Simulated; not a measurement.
A run. Input:

Input:
```yaml
crystal:
  lattice:
    - [1.7134885802, -6.4844778749, 0.0]
    - [1.7134885802, 6.4844778749, 0.0]
    - [0.0, 0.0, 5.9909295688]
  atoms:
    - { symbol: W, position: [0.9000584055, 0.0999415945, 0.4985481278] }
    - { symbol: W, position: [0.0999415945, 0.9000584055, 0.9985481278] }
    - { symbol: Sb, position: [0.5605963437, 0.4394036563, 0.3612276277] }
    - { symbol: Sb, position: [0.4394036563, 0.5605963437, 0.8612276277] }
    - { symbol: Sb, position: [0.2910259366, 0.7089740634, 0.2152342446] }
    - { symbol: Sb, position: [0.7089740634, 0.2910259366, 0.7152342446] }
kpoints:
  mp_grid: { grid: [12, 12, 7] }
basis: { xc_grid: 2 }
hamiltonian:
  xc: pbe
  pseudopotentials: { kind: paw }
scf:
  occupations: { method: gaussian, width: 0.05 }
relax:
  f_tol: 0.01
  max_steps: 60
  cell: { stress_tol: 0.008 }
output: { eigenvalues: true }
```

Output (shortened):

```
Pseudopotential: W, paw, valence charge 14
Pseudopotential: Sb, paw, valence charge 15
Functional definition: PBE
Crystal: 6 atoms, lattice volume = 133.131 Å³
Basis set: ecut = 420 eV, 2585 PW (Γ), exchange–correlation on 90×90×90 points (8 copies of the dense FFT grid, shifted against one another)
Bands: 53, of which v1, the nominal top of the filled ones, is band 44 counted from 1 (43 counted from 0)
Symmetry: 4 space group operations
Space group: Cmc21 (ITA 36), of the structure as read, at distance tolerance 5.1e-5 Å
k-points: 172 of 1008 (time reversal used)
SCF 1 converged in 7 iterations: F = -46705.398001 eV  dr2 = 5.80e-8
relax step   1: F+E_penalty+E_count = -46705.39800150 eV  Δ(F+E_penalty+E_count) = +0.000e0 eV  max|allowed force component| = 3.623e-2 eV/Å  Δτ_max = 0.0000 Å  P = -0.069 GPa  Ω = 133.131 Å³  (7 SCF iters, dr2 threshold 1.00e-7 eV, accepted)
Crystal: 6 atoms, lattice volume = 133.096 Å³
SCF 2 converged in 6 iterations: F = -46705.396548 eV  dr2 = 1.13e-8
relax step   2: F+E_penalty+E_count = -46705.39654794 eV  Δ(F+E_penalty+E_count) = +1.454e-3 eV  max|allowed force component| = 1.015e-1 eV/Å  Δτ_max = 0.0176 Å  P = +0.188 GPa  Ω = 133.096 Å³  energy of the carried Pulay correction = +1.109e-5 eV  (6 SCF …
Crystal: 6 atoms, lattice volume = 133.081 Å³
SCF 3 converged in 10 iterations: F = -46705.398677 eV  dr2 = 2.10e-13
relax step   3: F+E_penalty+E_count = -46705.39867697 eV  Δ(F+E_penalty+E_count) = -6.755e-4 eV  max|allowed force component| = 1.474e-2 eV/Å  Δτ_max = 0.0049 Å  P = +0.026 GPa  Ω = 133.081 Å³  energy of the carried Pulay correction = +1.578e-5 eV  (10 SCF iters, accepted)
Crystal: 6 atoms, lattice volume = 133.110 Å³
SCF 4 converged in 6 iterations: F = -46705.398771 eV  dr2 = 4.25e-10
relax step   4: F+E_penalty+E_count = -46705.39877144 eV  Δ(F+E_penalty+E_count) = -9.446e-5 eV  max|allowed force component| = 1.282e-2 eV/Å  Δτ_max = 0.0024 Å  P = +0.014 GPa  Ω = 133.110 Å³  energy of the carried Pulay correction = +6.739e-6 eV  (6 SCF …
Crystal: 6 atoms, lattice volume = 133.127 Å³
Basis set: ecut = 420 eV, 2589 PW (Γ), exchange–correlation on 90×90×90 points (8 copies of the dense FFT grid, shifted against one another)
SCF 5 converged in 6 iterations: F = -46705.398811 eV  dr2 = 2.44e-10
relax step   5: F+E_penalty+E_count = -46705.39881104 eV  Δ(F+E_penalty+E_count) = -3.960e-5 eV  max|allowed force component| = 6.952e-3 eV/Å  Δτ_max = 0.0020 Å  P = -0.002 GPa  Ω = 133.127 Å³  energy of the carried Pulay correction = +1.395e-6 eV  (6 SCF …
Crystal: 6 atoms, lattice volume = 133.122 Å³
SCF 6 converged in 6 iterations: F = -46705.398823 eV  dr2 = 4.97e-11
relax step   6: F+E_penalty+E_count = -46705.39882340 eV  Δ(F+E_penalty+E_count) = -1.236e-5 eV  max|allowed force component| = 6.803e-4 eV/Å  Δτ_max = 0.0007 Å  P = -0.001 GPa  Ω = 133.122 Å³  energy of the carried Pulay correction = +2.807e-6 eV  (6 SCF …
Crystal: 6 atoms, lattice volume = 133.122 Å³
SCF 7 converged in 9 iterations: F = -46705.398819 eV  dr2 = 4.33e-17
relax step   7: F+E_penalty+E_count = -46705.39881878 eV  Δ(F+E_penalty+E_count) = +4.617e-6 eV  max|allowed force component| = 6.803e-4 eV/Å  Δτ_max = 0.0000 Å  P = -0.001 GPa  Ω = 133.122 Å³  stress off target by 2.32e-3 GPa  SCF on the basis re-selected at …
SCF converged after 9 iterations
Stability not checked: this state was not tested for a lower state beside it, because too few of the mixer's solves of this state at the end of the SCF gave a …
Free energy (F): -46705.398819 eV
Harris-Foulkes:  -46705.398819 eV  (|F-HF|=7.28e-12)
Internal energy: -46705.396850 eV  (E = F + TS)
E sigma→0 (E₀):  -46705.397834 eV
Entropy (-TS):   -0.001969 eV (-0.328 meV/atom)
Fermi energy:    14.850243 eV
--- Per-component energies (eV) ---
  E_band       = -758.042435
  E_kinetic    = 1733.696502
  E_local      = -7151.550493  (includes V_loc(G=0)·N_el)
  E_nonlocal   = 1460.558388
  E_hartree    = 3153.071520
  E_xc         = -1087.800034
  E_vxc        = -863.506158  (∫ρ·V_xc dr)
  E_paw        = -35435.726949  (= ΣΔE_a)
  E_vpaw       = -2243.383590  (= ΣTr[D̂ρ^β])
  E_aug_tail   = -0.000124  (compensation charges beyond the density's cutoff)
  E_ewald      = -9377.645660
  E_smearing   = -0.001969  (= −TS)
  E_closure    =  0.000000  (closes the sum)
  Σ components = -46705.398819   (vs F -46705.398819, Δ=0.00e0)
--- Forces (eV/Å), atoms counted from 1 ---
  atom   1  W      0.00000000     0.00058477     0.00068033
  atom   2  W      0.00000000    -0.00058477     0.00068033
  atom   3  Sb     0.00000000    -0.00012814    -0.00029416
  atom   4  Sb     0.00000000     0.00012814    -0.00029416
  atom   5  Sb     0.00000000     0.00051823    -0.00038617
  atom   6  Sb     0.00000000    -0.00051823    -0.00038617
  max |Σ_I F_I| component: 1.53e-9 eV/Å
--- Stress (GPa, compression-positive) ---
        0.001880       0.000000       0.000000
        0.000000      -0.002323       0.000000
        0.000000       0.000000      -0.002009
  P = ⅓ Tr σ = -0.0008 GPa (-0.008 kbar)
--- Band table (eV; the first three rows and the last of 172) ---
  k-point 0: bands = ["-59.0636", "-59.0633", "-23.4034", "-23.4033", "-23.3260", "-23.3151", "-23.2827", "-23.2745", "-14.3671", "-14.3630", "-14.2852", "-14.2706", "-14.2634", "-14.2537", "-14.2359", "-14.2282", "-14.2222", "-14.2184", "-14.2176", …
  k-point 1: bands = ["-59.0636", "-59.0633", "-23.4034", "-23.4033", "-23.3255", "-23.3158", "-23.2822", "-23.2748", "-14.3670", "-14.3634", "-14.2845", "-14.2712", "-14.2630", "-14.2538", "-14.2369", "-14.2293", "-14.2212", "-14.2196", "-14.2181", …
  k-point 2: bands = ["-59.0635", "-59.0634", "-23.4034", "-23.4033", "-23.3242", "-23.3175", "-23.2809", "-23.2758", "-14.3666", "-14.3645", "-14.2825", "-14.2732", "-14.2613", "-14.2542", "-14.2386", "-14.2323", "-14.2203", "-14.2187", "-14.2182", …
  k-point 171: bands = ["-59.0635", "-59.0634", "-23.4035", "-23.4032", "-23.3222", "-23.3206", "-23.2782", "-23.2774", "-14.3641", "-14.3631", "-14.2814", "-14.2764", "-14.2632", "-14.2623", "-14.2395", "-14.2384", "-14.2170", "-14.2160", "-14.2126", …
--- Relaxed structure (6 steps of the walk, 5 accepted, 1 SCFs on fresh bases) ---
  F+E_penalty+E_count = -46705.39881878 eV   max|allowed force component| = 6.803e-4 eV/Å   (the final SCF, on the basis selected at the relaxed cell)
  cell:  # Å, volume = 133.1224 Å³
    - [1.7062818617766977, -6.487776681571116, 0.0]
    - [1.7062818617766977, 6.487776681571116, 0.0]
    - [0.0, 0.0, 6.012766401928161]
  atoms:
    - { symbol: W, position: [0.8996435658246188, 0.10035643417538143, 0.4993807509540794] }
    - { symbol: W, position: [0.10035643417538143, 0.8996435658246188, 0.9993807509540795] }
    - { symbol: Sb, position: [0.5601526848684036, 0.4398473151315966, 0.36066711976938837] }
    - { symbol: Sb, position: [0.4398473151315966, 0.5601526848684036, 0.8606671197693885] }
    - { symbol: Sb, position: [0.29146172615836397, 0.7085382738416363, 0.2149621293765323] }
    - { symbol: Sb, position: [0.7085382738416363, 0.29146172615836397, 0.7149621293765324] }
```

Cost: about 13 core-minutes (a rough figure) on shared cores.

Space group Cmc2_1. The start of the workflow was typed in or built on a structure type; neither database checked (COD, Materials Project) lists it. Its standing as an ambient phase is unchecked. The PBE relaxation kept the symmetry of its start; its stability against distortions is not shown here. The run is not spin-polarised. Its formation energy is positive at this level, so the cell may be metastable or incomplete. Scalar-relativistic: spin–orbit coupling is off unless named, which matters more the heavier the elements.

Potentials: the later of the program's two PAW sets.

The program is a plane-wave DFT code.
